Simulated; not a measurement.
LiNbO3:
```yaml
crystal:
  lattice:
    - [2.57285, 1.48544, 4.61909]
    - [-2.57285, 1.48544, 4.61909]
    - [0.00000, -2.97088, 4.61909]
  atoms:
    - { symbol: Li, position: [0.35673, 0.35673, 0.35673] }
    - { symbol: Li, position: [0.64327, 0.64327, 0.64327] }
    - { symbol: Nb, position: [0.14411, 0.14411, 0.14411] }
    - { symbol: Nb, position: [0.85589, 0.85589, 0.85589] }
    - { symbol: O, position: [0.22004, 0.56022, 0.95640] }
    - { symbol: O, position: [0.77996, 0.43978, 0.04360] }
    - { symbol: O, position: [0.56022, 0.95640, 0.22004] }
    - { symbol: O, position: [0.43978, 0.04360, 0.77996] }
    - { symbol: O, position: [0.95640, 0.22004, 0.56022] }
    - { symbol: O, position: [0.04360, 0.77996, 0.43978] }
```

Relaxed with LDA. Special points in fractions of this cell's reciprocal vectors: Γ (0.000, 0.000, 0.000); T (0.500, 0.500, 0.500); H2 (0.764, 0.236, 0.500); H0 (0.500, -0.236, 0.236); L (0.500, 0.000, 0.000); S0 (0.368, -0.368, 0.000); S2 (0.632, 0.000, 0.368); F (0.500, 0.000, 0.500).

Question: List the band energies nearest the valence-band maximum at these points for LDA (plane waves, PAW).

Answer: In eV from the valence-band maximum; about four levels below and three above (degenerate sets whole), none deeper than 8.9 eV; points with the same levels are listed once.

```
k                     below                above
--  -----------------------  -------------------
Γ   -0.48 -0.35 -0.24 -0.24  4.39 4.77 4.88 4.88
T   -0.38 -0.38 -0.35 -0.35       4.36 4.91 4.91
H2  -0.56 -0.41 -0.37 -0.29       4.05 4.36 4.64
L   -0.41 -0.27 -0.20 -0.14       3.98 4.05 4.78
S0  -0.57 -0.41 -0.33 -0.30       4.00 4.35 4.59
F   -0.42 -0.34 -0.25 -0.09       3.97 4.48 4.76
```

Space group R-3. The workflow started from a Materials Project entry (that database holds measured and hypothetical structures alike); the Crystallography Open Database files this formula in space group No. 148, but the cells were not matched. It is not the phase usual at ambient conditions (space group No. 161). The LDA relaxation kept the symmetry of its start; phonons on a q-mesh show no instability. The run is not spin-polarised. Scalar-relativistic: spin–orbit coupling is off unless named, which matters more the heavier the elements.

Potentials: the later of the program's two PAW sets.
